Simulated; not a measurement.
C4H:
```yaml
crystal:
  lattice:
    - [2.51753, 0.00000, 0.00000]
    - [-1.25876, 2.18024, 0.00000]
    - [0.00000, 0.00000, 44.00000]
  atoms:
    - { symbol: C, position: [0.00000, 0.00000, 0.42331] }
    - { symbol: C, position: [0.33333, 0.66667, 0.43449] }
    - { symbol: C, position: [0.33333, 0.66667, 0.47031] }
    - { symbol: C, position: [0.00000, 0.00000, 0.48219] }
    - { symbol: C, position: [0.00000, 0.00000, 0.51781] }
    - { symbol: C, position: [0.33333, 0.66667, 0.52969] }
    - { symbol: C, position: [0.33333, 0.66667, 0.56551] }
    - { symbol: C, position: [0.00000, 0.00000, 0.57669] }
    - { symbol: H, position: [0.00000, 0.00000, 0.39813] }
    - { symbol: H, position: [0.00000, 0.00000, 0.60187] }
```
The layer is periodic in x and y and isolated along z.

Relaxed with PBE.

Problem. All from DFT-PBE with PAW potentials, unless another level is named. Give the electron affinity (Kohn–Sham).

Solution. 0.89 eV.

Problem. What about the electron effective mass, in the valley at Γ?

Solution. 1.2 mₑ.

Problem. What about the hole effective mass, in the valley at Γ?

Solution. band 1: 0.65 mₑ; band 2: 0.27 mₑ.

Space group P-6m2 (hydrogen-terminated lonsdaleite (0001) sheet of 4 bilayers). The layer was typed in or built on a layer type; whether it exists free-standing was not checked. Symmetry was held in the PBE relaxation; its stability against distortions is not shown here.

Potentials: the later of the program's two PAW sets.

Edges and masses are those of Kohn–Sham bands, whose gap is no quasiparticle gap.
